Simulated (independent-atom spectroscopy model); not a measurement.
X-ray reflectivity of HfN / PbS / Al₂O₃ / AlN / MgO

Simulated: specular X-ray reflectivity by Parratt recursion with Névot-Croce roughness and Henke factors; no beam divergence or background; θ is the grazing angle of incidence, not 2θ. Photon energy 17479.3 eV; layers from the top.

```
layer  density (g/cm³)  thickness (nm)  roughness of its top (nm)
  HfN            12.44            6.74                       0.36
  PbS             7.06            8.55                        0.2
Al₂O₃             3.69            14.5                       0.58
  AlN             2.82               6                       0.28
  MgO             3.58       substrate                       0.71
```

```tsv
θ (°)	log₁₀ R
0.06	-0.02
0.07	-0.03
0.08	-0.03
0.09	-0.03
0.1	-0.04
0.11	-0.05
0.12	-0.05
0.13	-0.06
0.14	-0.08
0.15	-0.10
0.16	-0.12
0.17	-0.15
0.18	-0.18
0.19	-0.25
0.2	-0.36
0.21	-0.45
0.22	-0.50
0.23	-0.57
0.24	-0.67
0.25	-0.77
0.26	-0.84
0.27	-0.90
0.28	-1.00
0.29	-1.15
0.3	-1.36
0.31	-1.59
0.32	-1.83
0.33	-2.05
0.34	-2.27
0.35	-2.41
0.36	-2.45
0.37	-2.45
0.38	-2.45
0.39	-2.43
0.4	-2.40
0.41	-2.38
0.42	-2.41
0.43	-2.47
0.44	-2.47
0.45	-2.39
```

The reflectivity stays below one half from 0.2° on. Away from its ends the grid shows 2 minima deeper than 0.02 in log₁₀ R, and log₁₀ R is -2.4 at 0.45°.
